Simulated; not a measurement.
## Zone-centre modes in Cs2ScInI6

All numbers below come from an electronic-structure code, DFT PBE+D3(BJ), scalar-relativistic, plane waves, PAW. The runs took a 420 eV cutoff, a Γ-centred 4×4×4 mesh and Gaussian smearing (0.05 eV). No spin polarisation.

Zero of the scan (relaxed at this level; it needn't be the usual structure):

```
Cs Sc In I
1.0
     0.00000    6.12120    6.12120
     6.12120    0.00000    6.12120
     6.12120    6.12120    0.00000
Cs Sc In I
2 1 1 6
Direct
  0.75000 0.75000 0.75000
  0.25000 0.25000 0.25000
  0.00000 0.00000 0.00000
  0.50000 0.50000 0.50000
  0.76516 0.23484 0.23484
  0.23484 0.23484 0.76516
  0.23484 0.76516 0.76516
  0.23484 0.76516 0.23484
  0.76516 0.23484 0.76516
  0.76516 0.76516 0.23484
```

Harmonic modes by finite displacements of 0.02 Å, without the LO–TO term.

**Question.** At this geometry, is the structure stable against these modes?

**Answer.** No: 3 modes are unstable, the strongest at 21i cm⁻¹.

**Question.** List the wavenumbers in cm⁻¹.

**Answer.** 21i, 21i, 21i, 0, 0, 0, 23, 23, 23, 23, 23, 23, 30, 30, 30, 43, 43, 43, 57, 57, 57, 98, 98, 98, 100, 100, 129, 196, 196, 196.

Cost: 1 run of about 5.2 core-minutes, on Arm Neoverse V2 (shared hosts).